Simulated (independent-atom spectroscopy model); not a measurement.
**Simulated characterisation of Cs₂PbI₂Cl₂**

Density 4.087 g/cm³ (from a DFT-relaxed cell); formula mass 798 g/mol; mass fractions Cs 33.3 %, Pb 26.0 %, I 31.8 %, Cl 8.9 %.

**Electron-excited X-ray lines.** Calculated thin-foil intensities (RBEB ionisation, xraylib yields and rates) for an ideal detector. Only a fixed set of main lines is modelled (Kα, Kβ; from Sc Lℓ, Lη, Lα, Lβ1-4,6,15, Lγ1-3; from Gd Mα and Mβ, which are rough), and Siegbahn partners within 80 eV are merged at their weighted mean. Lines under 0.5 % are left out.

Conditions: 200 keV beam, spectrum up to 20 keV.

Peaks as energy (keV) (assignment, relative intensity): 2.347 (Pb Mα1,2, 85.1), 2.444 (Pb Mβ, 44.0), 2.622 (Cl Kα1,2, 100.0), 2.816 (Cl Kβ1,3, 8.1), 3.485 (I Lℓ, 3.6), 3.780 (I Lη, 1.2), 3.795 (Cs Lℓ, 3.7), 3.936 (I Lα1,2, 95.7), 4.142 (Cs Lη, 1.2), 4.221 (I Lβ1, 43.1), 4.285 (Cs Lα1,2, 96.5), 4.292 (I Lβ3,4, 17.7), 4.371 (I Lβ6, 0.78), 4.508 (I Lβ2,15, 13.4), 4.620 (Cs Lβ1, 43.1), 4.690 (Cs Lβ3,4, 17.1), 4.781 (Cs Lβ6, 0.82), 4.803 (I Lγ1, 6.2), 4.935 (Cs Lβ2,15, 14.7), 5.065 (I Lγ2,3, 3.8), 5.281 (Cs Lγ1, 6.7), 5.549 (Cs Lγ2,3, 3.8), 9.184 (Pb Lℓ, 2.8), 10.450 (Pb Lα2, 5.3), 10.551 (Pb Lα1, 46.9), 12.142 (Pb Lβ6, 0.68), 12.307 (Pb Lβ4, 2.3), 12.614 (Pb Lβ1, 18.0), 12.620 (Pb Lβ2,15, 10.0), 12.794 (Pb Lβ3, 2.6), 14.765 (Pb Lγ1, 3.7), 15.097 (Pb Lγ2, 0.60), 15.216 (Pb Lγ3, 0.72).

**Photoelectron survey.** Simulated without chemical shifts from Dirac-Slater cross sections, dipole angular factors and TPP-2M paths; analyser transmission is flat. The TPP-2M gap parameter is set to 0, which shortens the paths if the solid is an insulator. Listed are full shells bound by more than 14 eV, with kinetic energy above 150 eV and area above 1 % of the strongest (a doublet is listed only if both partners pass the cuts on binding and kinetic energy, and then whole if its stronger partner passes 1 %); Auger lines and the 2s levels of N, O and F are left out, and shallow levels are bands in real solids.

Conditions: photon energy 1486.7 eV, 54.7° between source and analyser.

```csv
binding energy (eV),assignment,relative intensity
18.0,Cl 3s,1.3
18.1,Pb 5d5/2,5.6
20.7,Pb 5d3/2,3.9
22.7,Cs 5s,1.3
48.9,I 4d5/2,16.9
50.6,I 4d3/2,11.7
77.5,Cs 4d5/2,21.2
79.8,Cs 4d3/2,14.7
83.3,Pb 5p3/2,4.5
106.4,Pb 5p1/2,1.8
123.0,I 4p,22.2
136.9,Pb 4f7/2,41.7
141.7,Pb 4f5/2,32.7
147.0,Pb 5s,1.8
161.3,Cs 4p3/2,16.7
172.4,Cs 4p1/2,8.2
186.0,I 4s,6.2
200.0,Cl 2p3/2,9.6
202.0,Cl 2p1/2,4.9
232.3,Cs 4s,6.7
270.0,Cl 2s,10.4
412.2,Pb 4d5/2,36.2
434.3,Pb 4d3/2,24.2
619.3,I 3d5/2,91.6
630.8,I 3d3/2,62.7
643.5,Pb 4p3/2,14.8
726.6,Cs 3d5/2,100.0
740.5,Cs 3d3/2,68.2
761.9,Pb 4p1/2,4.4
875.0,I 3p3/2,38.9
891.8,Pb 4s,3.6
931.0,I 3p1/2,17.3
1003.0,Cs 3p3/2,35.7
1071.0,Cs 3p1/2,14.9
1072.0,I 3s,10.0
1211.0,Cs 3s,7.9
```
